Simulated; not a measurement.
From formation energies to a reaction energy: TiH3Br

All numbers below come from an electronic-structure code, DFT PBE, scalar-relativistic, plane waves, PAW. All cells share a 420 eV cutoff and Γ-centred k meshes spaced at most about 0.3 Å⁻¹ (about 0.25 or finer for metals, 2π included). No spin polarisation.

Energies over the elements count from the elements' standard structures at the same level (H₂ as a molecule), with no fitted energy shifts. The references include crystalline Br.

All energies are static (0 K, no zero-point motion). Weakly bound directions are ill-defined at this level, which has no dispersion term (TiBr4 Pa-3). The reference form of Br is held partly by dispersion forces, which this level lacks. With hydrogen, zero-point motion can shift formation energies by some tens of meV/atom.

A trial structure of TiH3Br (reached from: CsCuCl3 type (P6_3/mmc); relaxed: space group P6_3/mmc (No. 194), a = 5.250 Å, c = 5.504 Å) has a formation energy of 0.023 eV/atom. At its composition the lowest mixture among the elements and 9 reference phases computed alike (known compounds that weren't computed, and may change it: Ti7Br16) consists of these:

```tsv
phase	source	ΔE_f (eV/atom)
H2 (gas)	element	0.000
TiBr4 (Pa-3)	Materials Project	-1.241
TiH2 (I4/mmm)	Materials Project	-0.494
```

Problem. Write the balanced decomposition and find its energy per atom, per formula unit and per mole of formula units.

Solution. Balancing Ti, H and Br gives 4 TiH3Br → 3 H2 + TiBr4 + 3 TiH2. The left side holds 20 atoms, and the products take 6/20 (H2), 5/20 (TiBr4) and 9/20 (TiH2) of them. The mixture therefore lies at 6/20 × (0.000) + 5/20 × (-1.241) + 9/20 × (-0.494) = -0.533 eV/atom. The reaction energy is -0.533 − (0.023) = -0.556 eV/atom. Times 5 atoms that is -2.780 eV per TiH3Br, and times 96.485 it is -268 kJ per mole of TiH3Br. Decomposition is downhill, so the trial structure is unstable against this mixture. Entropy of the gas would favour the products further at finite temperature.
